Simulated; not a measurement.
LiBeSb:
```cif
data_Be2Li2Sb2
_chemical_formula_sum 'Li2 Be2 Sb2'
_space_group_name_H-M_alt 'P63mc'
_space_group_IT_number 186
_space_group_name_Hall 'P 6c -2c'
_cell_length_a 4.16564
_cell_length_b 4.16564
_cell_length_c 6.77048
_cell_angle_alpha 90.000
_cell_angle_beta 90.000
_cell_angle_gamma 120.000
loop_
_atom_site_label
_atom_site_type_symbol
_atom_site_symmetry_multiplicity
_atom_site_Wyckoff_symbol
_atom_site_fract_x
_atom_site_fract_y
_atom_site_fract_z
_atom_site_occupancy
Li1 Li 2 a 0.00000 0.00000 0.15260 1
Be1 Be 2 b 0.33333 0.66667 0.00722 1
Sb1 Sb 2 b 0.33333 0.66667 0.39020 1
```

Relaxed at zero pressure with plane-wave PAW PBE.

Task: The volume is lowered by 3 % and shape and atoms relax at that volume. What pressure results, and how do the axes share the change?

Result: 1.8 GPa; a -1.0 %, b -1.0 %, c -1.1 %; the energy rises by 3 meV/atom.

Task: The gap sampled on the k-mesh is 0.89 eV before. And after?

Result: 0.86 eV.

Task: Give the new structure.

Result: 
Space group P6₃mc (No. 186); a = b = 4.126 Å, c = 6.695 Å, α = β = 90.00°, γ = 120.00°

```csv
atom,site,symmetry,x,y,z
Li,2a,3m.,0.0000,0.0000,0.1528
Be,2b,3m.,0.3333,0.6667,0.0071
Sb,2b,3m.,0.3333,0.6667,0.3901
```

The phase is kept; no other phase was compared at this pressure.

Space group P6_3mc. The workflow started from a Materials Project entry (that database holds measured and hypothetical structures alike); the Crystallography Open Database files this formula in space group No. 186, but the cells were not matched. Its standing as an ambient phase is unchecked. Symmetry was held in the PBE relaxation; whether a distortion lowers the energy is not shown. Spin–orbit coupling is left out wherever it is not named.

Potentials: the later of the program's two PAW sets.
